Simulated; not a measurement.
NbN: from a starting cell to a relaxed one

The start is a relaxed NbN cell deformed by the Cartesian strain tensor (xx, yy, zz, yz, xz, xy) = (-0.075, -0.167, -0.013, 0.004, -0.025, 0.017). Cell shape, volume and atoms are optimised at zero target pressure with PBEsol (plane waves to 420 eV, PAW, scalar-relativistic). The first steps use a coarse 10×10×10 k-mesh.

Input geometry:
```
CELL_PARAMETERS angstrom
     -0.01752     1.83310     2.17037
      1.97217     0.04490     2.10795
      2.06196     1.86048    -0.04490
ATOMIC_POSITIONS crystal
  N  0.00000 0.00000 0.00000
  Nb 0.50000 0.50000 0.50000
```

### Question
How much energy is released per atom?

### Answer
1.71 eV/atom.

### Question
How does the volume change?

### Answer
+31.6 %, from 7.98 to 10.50 Å³/atom.

### Question
Is the parent structure recovered?

### Answer
The parent structure is recovered, Fm-3m (No. 225).

### Question
How do the shortest distances between atoms change?

### Answer
The closest pairs of elements (up to four, under 3.6 Å), start → end: N–Nb 1.82 → 2.19 Å; N–N 2.68 → 3.10 Å; Nb–Nb 2.68 → 3.10 Å.

### Question
What band gap does the relaxed structure have at this level?

### Answer
No gap (metallic).

Final values are on a 18×18×18 k-mesh of the relaxed cell. No spin polarisation in the result.

The run could not lose the symmetry of its start.

All atoms sit on sites fixed by symmetry, so only the cell could relax.
